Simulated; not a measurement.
Lu2AlSi2

Computed with an electronic-structure code (plane waves, PAW, 500 eV cutoff): r²SCAN, scalar-relativistic, no spin polarisation, Γ-centred 10×10×10 mesh, 0.05 eV Gaussian smearing. The datasets are the program's generated set soft_2.

```
Lu Al Si
1.0
    -1.99954    2.80854    4.20018
     1.99954   -2.80854    4.20018
     1.99954    2.80854   -4.20018
Lu Al Si
2 1 2
Direct
  0.28925 0.78925 0.50000
  0.71075 0.21075 0.50000
  0.00000 0.00000 0.00000
  0.71129 0.50000 0.21129
  0.28871 0.50000 0.78871
```

The chain of runs began from a cell as deposited in COD, expanded in volume.

The run above is the reference. The same cell was run again with other input settings; several of them aren't fit for production, so the rows show the settings' effect and aren't properties of the material.

| keys changed | outcome | ΔE (meV/atom) | P (GPa) | gap on the mesh (eV) | cell moment (μB) | largest force component (eV/Å) | SCF iterations | rough core-seconds | new warnings |
| --- | --- | --- | --- | --- | --- | --- | --- | --- | --- |
| none (reference) | converged | 0.0 | 0.0 | metal | – | 0.004 | – | – | – |
| scf.lower_state_search: "light"; kpoints.mp_grid.grid: [10, 10, 10] → [15, 15, 15] | converged | 0.6 | 0.0 | metal | – | 0.025 | 8 | 400 | – |
| hamiltonian.pseudopotentials: {"kind": "paw", "source": "jth"}; scf.lower_state_search: "standard" | converged | – | 0.0 | metal | – | 0.007 | 11 | 250 | cutoff below recommended; radial quadrature taken |
| scf.initial_density.chi_scale: 0.1; kpoints.mp_grid.grid: [10, 10, 10] → [15, 15, 15]; scf.eigensolver.kind: "davidson"; basis.precision: "f64" | converged | 0.6 | 0.0 | metal | – | 0.025 | 9 | 600 | – |
| basis.xc_grid: 3 | converged | 0.0 | 0.0 | metal | – | 0.004 | 8 | 130 | – |
| scf.convergence.dr2_threshold: 0.0001; basis.ecutrho_ratio: 4 → 8 | converged | 0.0 | 0.0 | metal | – | 0.004 | 6 | 170 | force scf threshold loose; stress scf threshold loose |

These changes also left energy (to 0.1 meV/atom), pressure, gap, moment and forces as in the reference: accuracy: "high".

ΔE is the energy with the smearing extrapolated to zero. It is left out where the change alters the Hamiltonian or the spin treatment. The varied runs start from atomic densities (corrected by the program's trained start where that serves), with the default search for lower states unless a row changes it.

(1) What happens with these changes: basis.ecutwfc: 500 → "700 eV"?

Answer:

(1) outcome converged, ΔE (meV/atom) -0.9, P (GPa) 0.0, gap on the mesh (eV) metal, largest force component (eV/Å) 0.004, SCF iterations 8, rough core-seconds 230.

Other pseudopotential files need their own cutoff; where it is too low, pressure and moments show the cutoff and not the files.

1 further run (cut off, refused for memory, with changed atoms or starts, or in doubt) is left out.

Of the reference: These numbers lack spin–orbit coupling. The cell is a metal with an odd number of electrons, and spin polarisation wasn't tried.

Hardware for the timed runs behind this: 4 threads of AMD EPYC 7571. The hosts were shared with other jobs. The program was a development build.
